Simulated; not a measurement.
Problem. CdTe (wurtzite, space group No. 186) is relaxed with DFT-PBE with PAW potentials. What lattice parameters of the conventional cell result?

Solution. a = 4.675 Å, c = 7.665 Å.

Problem. Is it a metal or does it have a gap at this level?

Solution. A gap of 0.62 eV, direct.

Space group P6_3mc (wurtzite). The workflow started from a Materials Project entry (that database holds measured and hypothetical structures alike); the Crystallography Open Database copy checked does not list it. It is not the phase usual at ambient conditions (space group No. 216). The cell was relaxed with PBE under the symmetry of its start; its stability against distortions is not shown here. Scalar-relativistic: spin–orbit coupling is off unless named, which matters more the heavier the elements.

Potentials: the later of the program's two PAW sets.
